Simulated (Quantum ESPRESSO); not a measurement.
## Electric field gradients in HgIBr

```
CELL_PARAMETERS angstrom
      2.51802    -3.56305     0.00000
      2.51802     3.56305     0.00000
      0.00000     0.00000    13.22608
ATOMIC_POSITIONS crystal
  Hg 0.82972 0.17028 0.50122
  Hg 0.17028 0.82972 0.00122
  I  0.89450 0.10550 0.13396
  I  0.10550 0.89450 0.63396
  Br 0.56817 0.43183 0.37682
  Br 0.43183 0.56817 0.87682
```
The cell comes from the Materials Project (a computed structure). It is HgIBr in Cmc2₁; whether this form has been observed was not checked. Stability against distortions was not tested. Forces on the atoms reach 0.15 eV/Å at this level. The layers lie 3.2 Å apart; this gap hangs on dispersion, and neither it nor the stacking was checked against the measured crystal.

Computed: field gradients by the PAW reconstruction of the field gradient on a scalar-relativistic PBE ground state (a modified build of Quantum ESPRESSO, JTH datasets), 20 Ha, k-mesh 6×6×2 through Γ.

```
site             site symmetry  Vzz (a.u.)   η_Q  ∣C_Q∣ (MHz)
---------------  -------------  ----------  ----  -----------
Hg (atoms 1, 2)              m      -5.862  0.03  533 (²⁰¹Hg)
I (atoms 3, 4)               m       7.510  0.03  1230 (¹²⁷I)
Br (atoms 5, 6)              m       4.775  0.02   351 (⁷⁹Br)
```

Quadrupole moments taken as inputs (sizes, barn, from the tables of PySCF and pymatgen): ²⁰¹Hg 0.387, ¹²⁷I 0.696, ⁷⁹Br 0.313.

Convention: |Vzz| is the largest principal value, η_Q = (Vxx − Vyy)/Vzz, |C_Q| = |eQVzz/h|. Cores are frozen. Against all-electron runs on small test molecules, this scheme's |Vzz| missed by −5 % on Br. Hg, I had no test against all-electron runs. Spin–orbit coupling is left out, a limit on Hg, I. The structure is static (0 K, no zero-point motion).
